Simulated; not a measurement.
GaNi3C:
```yaml
crystal:
  lattice:
    - [3.73345, 0.00000, 0.00000]
    - [0.00000, 3.73345, 0.00000]
    - [0.00000, 0.00000, 3.73345]
  atoms:
    - { symbol: Ga, position: [0.00000, 0.00000, 0.00000] }
    - { symbol: C, position: [0.50000, 0.50000, 0.50000] }
    - { symbol: Ni, position: [0.00000, 0.50000, 0.50000] }
    - { symbol: Ni, position: [0.50000, 0.50000, 0.00000] }
    - { symbol: Ni, position: [0.50000, 0.00000, 0.50000] }
```

This is the PBEsol-relaxed structure.

Problem. All from PBEsol (plane waves, PAW), unless another level is named. Predict the electronic character.

Solution. metallic (no gap).

Problem. And the formation energy from the elements (no fitted shifts)?

Solution. -0.13 eV/atom.

Problem. Next, the gap with spin–orbit coupling?

Solution. none (metallic).

Space group Pm-3m (anti-perovskite). The cell is a constructed one: a structure type filled with these elements; the Crystallography Open Database copy checked does not list it. Its standing as an ambient phase is unchecked. The cell was relaxed with PBEsol under the symmetry of its start; whether a distortion lowers the energy is not shown. The workflow began spin-polarised and lost its moments. The references are the lowest solids computed at this level, not always the standard phases. Spin–orbit coupling is left out wherever it is not named.

Potentials: the earlier of the program's two PAW sets. The files were generated under PBE; for other functionals the program regenerates the frozen cores, and for LDA and PBEsol the local potential too.
